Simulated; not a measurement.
C in space group P6_3/mmc (No. 194; C on 6h) under volume change, PBEsol in a plane-wave PAW code, shape and atoms relaxed at each volume.

```tsv
V (Å³/atom)	E − E(relaxed) (meV/atom)	P (GPa)	gap on the k-mesh (eV)
6.511	68.0	36.34	2.13
6.725	___	___	___
6.940	6.9	10.49	2.27
7.155	0.0	0.00	2.24
7.369	___	___	___
7.584	24.0	-17.11	2.20
7.798	51.6	-24.04	2.18
```

### Question
What belongs in the gaps?

### Answer

- 7.369, E − E(relaxed) (meV/atom): 6.3
- 7.369, P (GPa): -9.14
- 7.369, gap on the k-mesh (eV): 2.22
- 6.725, E − E(relaxed) (meV/atom): 28.8
- 6.725, P (GPa): 22.53
- 6.725, gap on the k-mesh (eV): 2.26

### Question
What does a third-order Birch–Murnaghan fit give for V₀, B₀ and B′?

### Answer
V₀ = 7.15 Å³/atom, B₀ = 326 GPa, B′ = 3.6.

The start of the workflow was typed in or built on a structure type. Its sites differ from those of the usual phase in this space group: another stacking or structure type. The cell was relaxed with PBEsol under the symmetry of its start; its stability against distortions is not shown here.

Potentials: the earlier of the program's two PAW sets. The files were generated under PBE; for other functionals the program regenerates the frozen cores, and for LDA and PBEsol the local potential too.
